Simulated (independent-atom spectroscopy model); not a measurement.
# Ion backscattering of Li₄Co₃Sn₃Sb₂O₁₆

Material: Li₄Co₃Sn₃Sb₂O₁₆, density 5.388 g/cm³ (from a DFT-relaxed cell). Simulated ion backscattering from a thin film (Rutherford cross sections with L'Ecuyer screening, mean atomic weights, no energy loss or resonances); ideal resolution, and atoms about as light as the ion give no peak.

Conditions: 0.1 MeV ¹H ions, scattering angle 165°.

```tsv
energy (keV)	assignment	relative intensity	kinematic factor	cross section (b/sr)
56.3	Li	0.51	0.5628	1.16
78.0	O	14.8	0.7805	8.45
93.5	Co	30.8	0.9350	93.8
96.7	Sn	100.0	0.9672	305
96.8	Sb	69.2	0.9680	316
```
